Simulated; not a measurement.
# Pressure gauges and gaskets: equation-of-state parameters at work

Candidates compared on computed values. Bulk modulus and its pressure derivative give the pressure that a small compression needs; a soft, simple solid makes a sensitive pressure gauge, a stiff one a good anvil or seat.

MgO serves as the reference. Hydrostatic compression by 5 % of the volume (V₀/V = 1.0526), no change of phase.

**Data**

Where the numbers come from: B₀, B₀′: LDA, Birch–Murnaghan fit of energy against volume; volume per atom: LDA, relaxed cell.

Definitions used: linear estimate = B₀ × compression; P = (B₀/B₀′)[(V₀/V)^B₀′ − 1]; modulus under load = B₀ + B₀′P; relative pressure = P/P_ref.

| crystal | B₀ (GPa) | B₀′ | V (Å³/atom) | linear estimate (GPa) | Murnaghan pressure (GPa) | modulus there (GPa) | pressure (relative) |
|---|---|---|---|---|---|---|---|
| LaSi (Pnma, oP8) | 76.0 | 3.5 | 24.22 | 3.8 | 4.267 | 90.9 | 0.43 |
| La3Te4 (I-43d, cI28) | 62.8 | 4.5 | 30.13 | 3.1 | 3.621 | 79.1 | 0.37 |
| La2Rh5B4 (Fmmm, oF44) | 202 | 4.4 | 13.65 | 10 | 11.62 | 253 | 1.18 |
| LaPt3 (Cu3Au type) | 183 | 5.0 | 17.71 | 9.2 | 10.69 | 236 | 1.09 |
| MgO (rock salt), reference | 172 | 4.2 | 8.99 | 8.6 | 9.838 | 213 | 1.00 |
| LaAg (CsCl type) | 63.9 | 4.2 | 25.46 | 3.2 | 3.655 | 79.3 | 0.37 |
| LaB6 (Pm-3m) | 189 | 3.7 | 9.83 | 9.5 | 10.67 | 228 | 1.08 |

Runs started from generated or typed cells of the structure named: MgO. Whether these are the forms stable at ambient conditions was not checked: LaSi (Pnma, oP8); La3Te4 (I-43d, cI28); La2Rh5B4 (Fmmm, oF44); LaPt3 (Cu3Au type); LaAg (CsCl type). Spin–orbit coupling is left out unless named.

**Worked example**

Worked for La2Rh5B4 (Fmmm, oF44):

- linear estimate: 202 × 5/100 = 10 GPa
- P = (202/4.4) × (1.0526^4.4 − 1) = 11.62 GPa
- modulus there: 202 + 4.4 × 11.62 = 253 GPa
- relative pressure: 11.62/9.838 = 1.18

**Result**

In order of relative pressure, highest first: La2Rh5B4 (Fmmm, oF44) (1.18 ± 0.12) ≈ LaPt3 (Cu3Au type) (1.09 ± 0.11) ≈ LaB6 (1.08 ± 0.11) ≈ MgO (1.00 ± 0.10), LaSi (Pnma, oP8) (0.43 ± 0.044), LaAg (CsCl type) (0.37 ± 0.037) ≈ La3Te4 (I-43d, cI28) (0.37 ± 0.037). The ± follows from allowances picked for this note (B₀ 10 %, B₀′ 0.4), carried to first order and added in quadrature, each row's own inputs moving alone; ≈ joins neighbours closer than their two ± added in quadrature. At the edge of that rule, so that a last digit could turn the call: LaAg (CsCl type) and LaSi (Pnma, oP8).

B₀ falls with volume per atom in these rows (rank correlation −0.75 over 7 rows). The usual reason: a modulus is an energy per volume, so compact lattices are stiff.

**Caveats**

B₀′ is the least certain number of such a fit, often by half a unit. Where several phases of a formula are at hand, those over 0.1 eV/atom above the lowest were not drawn (by r²SCAN where it compared them, else by the largest value; a layered or molecular lowest phase counts only with a dispersion term); other phases could lie lower still. The rows are a sample and no shortlist: familiar crystals first, some related and some not, whatever their agreement with measurement; tables with many equal figures were not kept. Limits of the draw: no layered crystals, B₀′ of 2 to 8; no unfamiliar magnets, and cubic perovskites only if shown or known to be stable. As a rule kept out of such tables: 4f compounds, open-shell compounds run without a Hubbard term, cells found unstable in the tests at hand, cells close to a higher symmetry, and runs set to a pressure or over 12 % in volume from the crystal's fullest run.
